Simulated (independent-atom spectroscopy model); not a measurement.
PrNi₂Sn₂: ion backscattering

Material: PrNi₂Sn₂, density 8.284 g/cm³ (from a cell in the Crystallography Open Database). Calculated for a thin film: kinematic factor at the mean atomic weight, Rutherford cross section in the laboratory frame with L'Ecuyer screening, area = atoms × cross section. Energy loss, isotope splitting and nuclear resonances are left out, resolution is ideal, and atoms about as light as the ion give no peak.

Conditions: 1.5 MeV ⁴He ions, scattering angle 150°.

```
energy (keV)  assignment  relative intensity  kinematic factor  cross section (b/sr)
        1162          Ni                31.4            0.7750                  2.05
        1323          Sn               100.0            0.8817                  6.52
        1349          Pr                69.4            0.8994                  9.06
```
